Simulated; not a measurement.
## Al2Te3 and its competing phases

All numbers below come from DFT PBE, scalar-relativistic, plane waves, PAW. Settings: cutoff 420 eV, Γ-centred meshes spaced at most about 0.3 Å⁻¹, and about 0.25 Å⁻¹ or finer for metals (2π included), Gaussian smearing. No spin polarisation.

Energies over the elements count from the elements' standard structures at the same level, with no fitted energy shifts.

All energies are static (0 K, no zero-point motion). Weakly bound directions are ill-defined at this level, which has no dispersion term (P3m1, P2_1/c), and this can change margins and order among such cells. These runs have no spin–orbit coupling, which can matter for Te. The reference form of Te is held partly by dispersion forces, which this level lacks.

The competitors are the elements and 5 reference phases of this chemical system (from databases or known types: Al2Te, Al2Te3, Al2Te5, Al7Te10, AlTe), relaxed at the same level; other known phases may be missing.

The candidate was reached from: ordered vacancies on the anion sites of cadmium iodide.

Space group P3m1 (No. 156). a = 3.956 Å, b = 3.956 Å, c = 10.971 Å, α = 90.00°, β = 90.00°, γ = 120.00°
| atom | site | symmetry | x | y | z |
| --- | --- | --- | --- | --- | --- |
| Al | 1a | 3m. | 0.0000 | 0.0000 | 0.9098 |
| Al | 1a | 3m. | 0.0000 | 0.0000 | 0.5403 |
| Te | 1b | 3m. | 0.3333 | 0.6667 | 0.0471 |
| Te | 1b | 3m. | 0.3333 | 0.6667 | 0.7146 |
| Te | 1c | 3m. | 0.6667 | 0.3333 | 0.4081 |

Question: Where does it stand against these competitors?

Answer: Not the lowest form: another structure of the same formula lies lower. Its formation energy is -0.217 eV/atom. The lowest competing phase at this composition is this:

```csv
phase,space group,source,share of atoms,ΔE_f (eV/atom)
Al2Te3,P2_1/c (No. 14),Materials Project,1.0000,-0.456
```

The candidate lies 0.24 eV/atom above this phase. The candidate matches no cell in the subsets of the Crystallography Open Database and the Materials Project at hand. The margin is far too high for a likely synthesis.
